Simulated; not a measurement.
Data:

MgSiN$_{2}$:
```
MgSiN2
1.0
    5.23569     0.00000     0.00000
    0.00000     6.40927     0.00000
    0.00000     0.00000     4.95077
N Si Mg
8 4 4
Direct
  0.04932   0.09608   0.34755
  0.95068   0.90392   0.84755
  0.45068   0.59608   0.84755
  0.54932   0.40392   0.34755
  0.10831   0.65498   0.40918
  0.89169   0.34502   0.90918
  0.39169   0.15498   0.90918
  0.60831   0.84502   0.40918
  0.07074   0.12548   0.99939
  0.92926   0.87452   0.49939
  0.42926   0.62548   0.49939
  0.57074   0.37452   0.99939
  0.08387   0.62282   0.98789
  0.91613   0.37718   0.48789
  0.41613   0.12282   0.48789
  0.58387   0.87718   0.98789
```

This is the LDA-relaxed structure. x, y and z are the axes in which the lattice vectors are written.

Task: All from LDA (plane waves, PAW), unless another level is named. Give the electronic dielectric constant ε∞ (DFPT).

Result: 4.35 (xx), 4.28 (yy), 4.41 (zz).

Task: What about the static dielectric constant ε0 (ions relaxed, cell fixed)?

Result: 8.41 (xx), 7.78 (yy), 9.57 (zz).

Task: And the Born charges (a third of the trace)?

Result: N -2.56 to -2.53, Si +3.12, Mg +1.96 e.

Space group Pna2_1. The LDA relaxation kept the symmetry of its start.

Potentials: the later of the program's two PAW sets.
